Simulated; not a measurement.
MoRu:
Space group P4/mmm (No. 123); a = 2.7454 Å, b = 2.7454 Å, c = 3.8066 Å, α = 90.00°, β = 90.00°, γ = 90.00°

```tsv
atom	site	symmetry	x	y	z
Ru	1a	4/mmm	0.0000	0.0000	0.0000
Mo	1d	4/mmm	0.5000	0.5000	0.5000
```

Relaxed at zero pressure with PBEsol in a plane-wave PAW code.

Problem. The volume is raised by 9 % and shape and atoms relax at that volume. What pressure results, and how do the axes share the change?

Solution. -21.6 GPa; a 3.0 %, b 3.0 %, c 2.7 %; the energy rises by 94 meV/atom.

Problem. Give the new structure.

Solution. 
Space group P4/mmm (No. 123); a = b = 2.8286 Å, c = 3.9089 Å, α = β = γ = 90.00°

| atom | site | symmetry | x | y | z |
|---|---|---|---|---|---|
| Ru | 1a | 4/mmm | 0.0000 | 0.0000 | 0.0000 |
| Mo | 1d | 4/mmm | 0.5000 | 0.5000 | 0.5000 |

The phase is kept; no other phase was compared at this pressure.

The start of the workflow was typed in or built on a structure type; neither database checked (COD, Materials Project) lists it. Its standing as an ambient phase is unchecked. The PBEsol relaxation kept the symmetry of its start; of distortions, only those at the zone centre were tested. The run is not spin-polarised. Axis ratios of metals converge slowly with the k-mesh, so a and c are less sure than the volume.

Potentials: the earlier of the program's two PAW sets. The files were generated under PBE; for other functionals the program regenerates the frozen cores, and for LDA and PBEsol the local potential too.
